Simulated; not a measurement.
## PaH₃ (BiF3-type structure)

Method: PBEsol, scalar-relativistic; collinear spin; PAW, 420 eV, 10×10×10 k-mesh, Gaussian smearing of 0.05 eV. The datasets are the program's generated set soft_2.

```yaml
crystal:
  lattice:
    - [0.00000, 2.61839, 2.61839]
    - [2.61839, 0.00000, 2.61839]
    - [2.61839, 2.61839, 0.00000]
  atoms:
    - { symbol: Pa, position: [0.00000, 0.00000, 0.00000] }
    - { symbol: H, position: [0.50000, 0.50000, 0.50000] }
    - { symbol: H, position: [0.25000, 0.25000, 0.25000] }
    - { symbol: H, position: [0.75000, 0.75000, 0.75000] }
```

The structure was built from a prototype; whether the compound forms in it isn't claimed.

Magnetic state: ferromagnetic, site spin moments Pa 0.91; H 0.09 μB.

The cell has space group Fm-3m (read at 0.01 Å). In it the stress is -0.09, -0.09, -0.09, 0.00, 0.00, 0.00 GPa and the largest force component 0.000 eV/Å. Each change below starts from this cell, without further relaxation. Stress is in GPa, positive in compression, in the order xx, yy, zz, yz, xz, xy; energies are counted from the cell above and are free energies with the smearing's entropy, which match forces and stress in a metal.

Question: What happens when atom 1 (Pa) is moved by 0.20 Å along z?

Answer: The energy changes by 111.2 meV per cell, and the force on it along the shift is -1.140 eV/Å (−F/u = 5.70 eV/Å²). Stress: 1.39, 1.39, 2.38, 0.00, 0.00, 0.00. Spin moments: Pa 0.84; H 0.07 μB.
| atom | Fx (eV/Å) | Fy | Fz |
| --- | --- | --- | --- |
| Pa1 | 0.000 | 0.000 | -1.140 |
| H2 | 0.000 | 0.000 | -0.067 |
| H3 | 0.000 | 0.000 | 0.603 |
| H4 | 0.000 | 0.000 | 0.603 |
In a harmonic crystal the energy would rise by −½F·u = ½ × 5.70 × 0.20² eV = 114.0 meV, which matches.

Question: What stress follows from an engineering strain of 3 % in yz, atoms carried along?

Answer: 0.31, -0.23, -0.23, -1.04, 0.00, 0.00 GPa; the energy changes by 4.0 meV per cell.
```tsv
atom	Fx (eV/Å)	Fy	Fz
Pa1	0.000	0.000	0.000
H2	0.000	0.000	0.000
H3	-0.108	0.000	0.000
H4	0.108	0.000	0.000
```
The change of the stress over the strain gives a clamped-atom stiffness of about 35 GPa for this component.
In a harmonic crystal the energy would rise by V(½Cε² − σ₀ε), with σ₀ the stress of the unstrained cell, = 3.5 meV, close to the run's value; the rest is anharmonic or numerical.

For elements this heavy, spin–orbit coupling would shift levels and gaps; it isn't included here. The run wasn't fully tested for a lower electronic state. Site moments are of spin, integrated over atomic spheres. No antiparallel order was tried.

Cost: 3 timed runs behind this (inputs of 4 atoms) took 3.5 to 7.2 s of wall time each, on 4 threads of Arm Neoverse V2. Launch command: `dft run input.yaml --threads 4 --pin off --max-ram 4096MiB --backend cpu --events-out ev --progress --plain --runs-dir out`. The hosts were shared with other jobs. The program was a development build.
